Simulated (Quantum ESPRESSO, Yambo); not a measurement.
Levels of theory for the gap of WSe2 bilayer

A free-standing WSe$_{2}$ bilayer (symmetry P-3m1, slab cell 29.4 Å high): one geometry, one set of PBE (stringent potentials; pw.x of Quantum ESPRESSO, ONCV potentials, scalar-relativistic) orbitals, self-energies from Yambo (6×6×1 Γ-centred k mesh, bands 39 to 226 and a 6 Ry block in the screening, 226 bands in G with the Bruneval-Gonze terminator, plasmon pole fitted at 27.2 eV, slab-truncated Coulomb interaction, stochastic integration of W near q = 0).

Two neighbouring layers were cut from Materials Project entry mp-1821 and relaxed with PBE+D3(BJ) in a cell 29.4 Å high, with the Coulomb interaction truncated along z.

| level | gap Γ → (0.167, 0.167) (eV) | direct gap at K (eV) | rough Yambo cost |
|---|---|---|---|
| PBE (Quantum ESPRESSO) | 1.28 | 1.62 | – |
| exchange only (Hartree-Fock self-energy on PBE orbitals) | 5.74 | 6.24 | about 1/6 (8 states) |
| G0W0@PBE, plasmon pole | 1.65 | 2.13 | 1 (8 states) |

Bare exchange has no screening and gives the widest gap. All rows use the PBE edge points; in the exchange only run other k points give a smaller gap, 5.56 eV.

Costs are rough ratios of core time on shared machines.

Convergence of the G0W0 settings was not tested.

Without spin-orbit coupling, band edges of such heavy elements can be off by tenths of an eV.
